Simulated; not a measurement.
Be5Au in space group F-43m (No. 216; Be on 16e, Be on 4c, Au on 4a), a = 6.0721 Å, b = 6.0721 Å, c = 6.0721 Å, α = 90.00°, β = 90.00°, γ = 90.00°; the cell used has 6 atoms.

Relaxed with PBEsol.

Q: Decompose the optical modes at the zone centre into irreducible representations, and say which are infrared and Raman allowed.

A: Point group -43m: Γ_opt = A1 + E + T1 + 3T2. Infrared: T2. Raman: A1, E, T2.

Q: Assign frequencies (DFPT, plane-wave PAW PBEsol).

A: T2 228, T2 329, T1 340, E 540, T2 679, A1 821 cm⁻¹.

The first step of the workflow began from a Materials Project structure, measured or hypothetical; the Crystallography Open Database files this formula in space group No. 216, but the cells were not matched. Its standing as an ambient phase is unchecked. The cell was relaxed with PBEsol under the symmetry of its start; its stability against distortions is not shown here. As this level gives no gap, phonon frequencies hold no LO–TO term and depend on the k-mesh and smearing (Fermi–Dirac, 0.1 eV here). Spin–orbit coupling is left out wherever it is not named.

Potentials: the later of the program's two PAW sets.
